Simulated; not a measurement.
The relaxed structure here is a generated cell of Ta2Si: the first start was made by placing the elements on the sites of a structure type, and the end was not matched to a known phase here, so it may be hypothetical.

The end point of a relaxation of Ta2Si. Space group P6₃/mmc (No. 194), AFLOW prototype AB2_hP6_194_c_ad (B8_2, as in InNi2). Computed with r2SCAN (plane waves to 500 eV, PAW, scalar-relativistic).

Space group P6₃/mmc (No. 194); a = b = 4.5553 Å, c = 5.3787 Å, α = β = 90.00°, γ = 120.00°

| atom | site | symmetry | x | y | z |
|---|---|---|---|---|---|
| Si | 2c | -6m2 | 0.3333 | 0.6667 | 0.2500 |
| Ta | 2a | -3m. | 0.0000 | 0.0000 | 0.0000 |
| Ta | 2d | -6m2 | 0.6667 | 0.3333 | 0.2500 |

| Property | Value |
|---|---|
| Volume per atom | 16.11 Å³ |
| Band gap | no gap (metallic) |
| Density of states at the Fermi level | about 0.76 states/eV/atom (0.05 eV Fermi–Dirac broadening, 12×12×9 k-mesh) |
| Shortest distances | Si–Ta 2.63 Å; Ta–Ta 2.69 Å |
| k-mesh | 12×12×9 |

No spin polarisation in the result.

The run could not lower the symmetry of its start; a shaken copy of this end point relaxes with r2SCAN to Cmcm (No. 63), 0.20 eV/atom lower.
